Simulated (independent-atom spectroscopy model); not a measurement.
Model calculation of the angle-resolved photoelectron peak ratio of a uniform film on a substrate, with effective attenuation lengths from TPP-2M inelastic mean free paths (nominal band gaps) corrected for elastic scattering by the single-scattering albedo, Dirac-Hartree-Slater cross sections, magic-angle geometry in the dipole approximation. Angles are from the surface normal. Film Sc (2.72 g/cm³) on GaAs (5.32 g/cm³), photon energy 1486.7 eV, peaks Sc 2p3/2 (film) and Ga 2p3/2 (substrate).

Attenuation lengths: 2.46 nm for the film peak in the film, 0.997 nm for the substrate peak in the film and 0.826 nm in the substrate.

Problem. The model is R = R∞·[1 − exp(−d/(L_f cos θ))]/exp(−d/(L_s cos θ)), with L_f and L_s the lengths of the film and substrate peaks in the film, and R∞ = 0.9498 the ratio of the two bulk signals. How thick is the film?

```
emission angle (°)  film/substrate ratio
                 0                 0.834
                10                 0.857
                20                 0.934
                30                  1.09
                40                  1.39
                45                  1.64
                50                  2.02
                55                  2.64
```

Solution. d = 0.98 nm. At normal emission 1 − exp(−d/L_f) = 0.328 and exp(−d/L_s) = 0.374, which gives R ≈ 0.834.
